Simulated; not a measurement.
Sc:
```
Sc
1.0
    0.00000     3.12888     3.12888
    3.12888     0.00000     3.12888
    3.12888     3.12888     0.00000
Sc
2
Cartesian
  0.00000   0.00000   0.00000
  1.56444   1.56444   1.56444
```

Relaxed with PBEsol. Special points in fractions of this cell's reciprocal vectors: Γ (0.000, 0.000, 0.000); X (0.500, 0.000, 0.500); U (0.625, 0.250, 0.625); K (0.375, 0.375, 0.750); L (0.500, 0.500, 0.500); W (0.500, 0.250, 0.750).

**Question.** List the band energies nearest the Fermi level at these points for PBEsol (plane waves, PAW).

**Answer.** In eV from the Fermi level; about four levels below and three above (degenerate sets whole), none deeper than 8.9 eV; points with the same levels are listed once.

```csv
k,below,above
Γ,-4.22 -0.05 -0.05,0.27 0.27 0.27
X,-1.18 -1.18 0.00 0.00,0.49 0.49 1.82 1.82
U,-1.21 -0.93 -0.38,0.20 0.22 1.03
L,-1.77 -1.04 -0.09 -0.09,0.38 0.38 0.55
W,-1.09 -1.09 -0.04 -0.04,0.98 0.98 0.98 0.98
```

Space group Fd-3m (diamond). The start of the workflow was typed in or built on a structure type; neither database checked (COD, Materials Project) lists it. It is not the phase usual at ambient conditions (space group No. 194). Symmetry was held in the PBEsol relaxation; of distortions, only those at the zone centre were tested. The run is not spin-polarised. The volume moved by -23 % from the start of the relaxation.

Potentials: the earlier of the program's two PAW sets. The files were generated under PBE; for other functionals the program regenerates the frozen cores, and for LDA and PBEsol the local potential too.
